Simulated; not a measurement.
ZnCdSe2:
```
CELL_PARAMETERS angstrom
      2.03972     1.17763     6.73024
     -2.03972     1.17763     6.73024
      0.00000    -2.35526     6.73024
ATOMIC_POSITIONS crystal
  Zn 0.49930 0.49930 0.49930
  Cd 0.00201 0.00201 0.00201
  Se 0.13029 0.13029 0.13029
  Se 0.61839 0.61839 0.61839
```

Tensor components refer to the Cartesian frame of this cell.

Problem. Give the high-frequency dielectric tensor and the Born effective charge tensors of the independent atoms from DFPT, LDA in a plane-wave PAW code.

Solution. 
ε∞:
```
8.12  0.00  0.00
0.00  8.12  0.00
0.00  0.00  8.11
```
Z* of atom 1 (Zn), rows: field, columns: displacement, in e:
```
2.12  0.00  0.00
0.00  2.12  0.00
0.00  0.00  1.99
```
Z* of atom 2 (Cd), rows: field, columns: displacement, in e:
```
2.08  0.00  0.00
0.00  2.08  0.00
0.00  0.00  2.23
```
Z* of atom 3 (Se), rows: field, columns: displacement, in e:
```
-2.21   0.00   0.00
 0.00  -2.21   0.00
 0.00   0.00  -1.90
```
Z* of atom 4 (Se), rows: field, columns: displacement, in e:
```
-2.00   0.00   0.00
 0.00  -2.00   0.00
 0.00   0.00  -2.32
```

Space group R3m. The workflow started from a Materials Project entry (that database holds measured and hypothetical structures alike); the Crystallography Open Database copy checked does not list it. Its standing as an ambient phase is unchecked. Symmetry was held in the LDA relaxation; of distortions, only those at the zone centre were tested. Spin–orbit coupling is left out wherever it is not named.

Potentials: the later of the program's two PAW sets.
